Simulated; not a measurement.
## Optical anisotropy in uniaxial crystals

A comparison from first-principles data. A wave plate or polarising prism needs a large difference between the ordinary and extraordinary index, and a gap wide enough to pass the light.

The reference row is sapphire. Wavelength 1310 nm, with the indices taken from ε∞; only gaps 0.6 eV or more above the photon energy were drawn.

Where the numbers come from: ε∞ across c, ε∞ along c: r²SCAN, linear response; gap: HSE06, on its own or a semilocal cell. The D4 dispersion term is added in values of the rows Se. Cells of the HSE06 gaps: the r²SCAN cell for HfSiO4, β-Si3N4, 4H-BN; its own cell for α-quartz SiO2, sapphire, 6H-GaN, LiTaO3, 4H-CdS; the r²SCAN+D4 cell for Se.

Working rules: n_o = √(ε∞ across c); n_e = √(ε∞ along c); Δn = n_e − n_o; zero-order plate = λ/(4|Δn|).

```csv
crystal,ε∞ across c,ε∞ along c,E_g (eV),n_o,n_e,Δn,quarter-wave plate (μm)
HfSiO4 (I4₁/amd),3.638,3.843,7.24,1.9074,1.9604,0.0530,6.2
α-quartz SiO2,2.374,2.402,7.69,1.5408,1.5498,0.0090,36
"sapphire (α-Al2O3), reference",3.068,3.037,8.16,1.7516,1.7427,−0.0089,37
Se (trigonal Se type),8.116,13.05,1.67,2.8489,3.6125,0.7636,0.43
6H-GaN,5.478,5.645,3.06,2.3405,2.3759,0.0354,9.3
β-Si3N4,3.977,4.059,5.77,1.9942,2.0147,0.0205,16
4H-BN,4.439,4.535,6.91,2.1069,2.1296,0.0227,14
LiTaO3 (R3c),4.615,4.656,5.40,2.1483,2.1578,0.0095,34
4H-CdS,5.440,5.471,2.14,2.3324,2.3390,0.0066,50
```

Model phases, started by placing the elements on a structure type or from a typed cell, with no claim that they are known: 6H-GaN; 4H-BN; 4H-CdS. Runs started from generated or typed cells of the structure named: Se. Over 15 meV/atom above the lowest phase of their formula at hand: 4H-BN (68 meV/atom, r²SCAN). Spin–orbit coupling is left out unless named; in separate runs it moves the gap by LiTaO3 −0.12 eV (r²SCAN); it moves the gap of HfSiO4, Se, 6H-GaN, 4H-CdS by under 0.05 eV.

The steps for HfSiO4:

1. n_o = √3.638 = 1.9074
2. n_e = √3.843 = 1.9604
3. Δn = 1.9604 − 1.9074 = 0.0530
4. plate thickness: 1310 nm/(4 × |0.0530|) = 6.2 μm

Ranking by plate thickness, thinnest first: Se (0.43 ± 0.035), HfSiO4 (6.2 ± 0.94), 6H-GaN (9.3 ± 2.3) ≈ 4H-BN (14 ± 4.9) ≈ β-Si3N4 (16 ± 5.7) ≈ LiTaO3 (34 ± 28) ≈ α-quartz SiO2 (36 ± 22) ≈ sapphire (37 ± 26) ≈ 4H-CdS (50 ± 62). The ± follows from allowances picked for this note (ε∞ across c 0.5 %, ε∞ along c 0.5 %, 8 % for the model), carried to first order and added in quadrature; ≈ joins neighbours closer than their two ± added in quadrature. At the edge of that rule, so that a last digit could turn the call: sapphire and 6H-GaN. On this figure 3 of 8 candidates do clearly better than the reference.

Positive uniaxial (n_e over n_o): HfSiO4, α-quartz SiO2, Se, 6H-GaN, β-Si3N4, 4H-BN, LiTaO3, 4H-CdS. Negative: sapphire.

ε∞ is the long-wavelength electronic value; dispersion raises indices towards the gap. A plate needs the c axis in its plane, while layered crystals cleave across c. Where several phases of a formula are at hand, those over 0.1 eV/atom above the lowest were not drawn (by r²SCAN where it compared them, else by the largest value; a layered or molecular lowest phase counts only with a dispersion term); other phases could lie lower still. Crystals of Pb, Bi, Tl or Hg, those whose gap spin–orbit coupling moves by over 0.3 eV, and those of Te, I or Sb with no such test at hand were not drawn. Rows are perfect crystals in the structures named, stable or not; films, defects and interfaces will differ. The rows are a sample and no shortlist: familiar crystals first, some related and some not, whatever their agreement with measurement; tables with many equal figures were not kept. Limits of the draw: |Δn| over 0.006; no unfamiliar magnets, and cubic perovskites only if shown or known to be stable. As a rule kept out of such tables: 4f compounds, open-shell compounds run without a Hubbard term, cells found unstable in the tests at hand, cells close to a higher symmetry, and runs set to a pressure or over 12 % in volume from the crystal's fullest run.
